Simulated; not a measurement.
Be3N2: computed property card

Be$_{3}$N$_{2}$:
```
CELL_PARAMETERS angstrom
      2.83718     0.00000     0.00000
     -1.41859     2.45707     0.00000
      0.00000     0.00000     9.70995
ATOMIC_POSITIONS crystal
  Be 0.33333 0.66667 0.07825
  Be 0.66667 0.33333 0.92175
  Be 0.66667 0.33333 0.57825
  Be 0.33333 0.66667 0.42175
  Be 0.00000 0.00000 0.25000
  Be 0.00000 0.00000 0.75000
  N  0.00000 0.00000 0.00000
  N  0.00000 0.00000 0.50000
  N  0.33333 0.66667 0.25000
  N  0.66667 0.33333 0.75000
```

Space group P6_3/mmc (No. 194); conventional cell a = 2.8372 Å, b = 2.8372 Å, c = 9.7100 Å, α = 90.00°, β = 90.00°, γ = 120.00°.

Method: DFT-PBEsol with PAW potentials. Structure relaxed to zero pressure with the same functional. Other levels are named where they apply.

Cell and energy:

| Property | Result |
|---|---|
| Volume per atom | 6.77 Å³ |
| Density | 2.70 g/cm³ |
| Formation energy from the elements (no fitted shifts) | -1120 meV/atom |

Electronic structure:

| Item | Value |
|---|---|
| Band gap | 3.25 eV (indirect) |
| Valence-band maximum | at Γ |
| Conduction-band minimum | at M (3 equivalent valleys) |
| Smallest direct gap on the standard path | 4.65 eV |
| Electron effective mass | 0.24, 0.42, 0.47 mₑ (principal values) |
| Hole effective mass, band 1 of 2 at the edge | 1.8 along x, 1.9 along z (mₑ) |
| Hole effective mass, band 2 of 2 at the edge | 0.37 along x, 1.9 along z (mₑ) |
| HSE06 gap on the PBEsol cell | 4.66 eV |

Mechanics:

| Item | Value |
|---|---|
| Bulk modulus (Birch–Murnaghan fit) | 2170 kbar |
| Pressure derivative B′ | 3.6 |
| Elastic constants (relaxed ions, GPa) | C11 = 483, C12 = 128, C13 = 75.7, C33 = 443, C44 = 172 |
| Mechanical stability | stable (all eigenvalues of C positive) |
| Hill bulk and shear moduli | 218 and 179 GPa |
| Young's modulus | 422 GPa |
| Poisson's ratio | 0.18 |
| Debye temperature from the elastic constants | 1410 K |

Dielectric response:

| Quantity | Result |
|---|---|
| Electronic dielectric constant ε∞ (DFPT) | 4.54 (xx = yy), 5.47 (zz) |
| Static dielectric constant ε0 (ions relaxed, cell fixed) | 11.7 (xx = yy), 32.8 (zz) |
| Born charges (a third of the trace) | Be +1.74 to +1.78, N -2.78 to -2.47 e |

Phonons:

| Item | Value |
|---|---|
| Highest zone-centre frequency (without LO–TO term) | 1108 cm⁻¹ |
| Zone-centre stability | no imaginary mode at Γ |
| Dynamical stability on the path | stable (no imaginary branch) |
| Zero-point energy | 112.9 meV/atom |
| Vibrational entropy at 300 K | 8.2 J/(K·mol of atoms) |

The first step of the workflow began from a Materials Project structure, measured or hypothetical; the Crystallography Open Database copy checked does not list it. COD files the formula under space group No. 206. Its standing as an ambient phase is unchecked. Symmetry was held in the PBEsol relaxation. The references are the lowest solids computed at this level, not always the standard phases (solids in place of the gases).

Potentials: the later of the program's two PAW sets.
